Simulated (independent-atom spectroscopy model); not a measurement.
# Angle-resolved photoemission from 18 nm CuO on SrTiO₃

Model calculation of the angle-resolved photoelectron peak ratio of a uniform film on a substrate, with effective attenuation lengths from TPP-2M inelastic mean free paths (nominal band gaps) corrected for elastic scattering by the single-scattering albedo, Dirac-Hartree-Slater cross sections, magic-angle geometry in the dipole approximation. Angles are from the surface normal. Film CuO (5.68 g/cm³) on SrTiO₃ (5.12 g/cm³), photon energy 9251.7 eV, peaks Cu 1s (film) and Ti 1s (substrate).

Attenuation lengths: 0.585 nm for the film peak in the film, 5.70 nm for the substrate peak in the film and 5.83 nm in the substrate.

The ratio is R = R∞·[1 − exp(−d/(L_f cos θ))]/exp(−d/(L_s cos θ)), with L_f and L_s the first two lengths and R∞ = 0.6415 the ratio of the bulk signals, which holds the third.

```
emission angle (°)  film/substrate ratio
                 0                  15.1
                10                  15.9
                20                  18.5
                30                  24.7
                40                  39.7
                45                  56.0
                50                  87.6
                55                   159
```
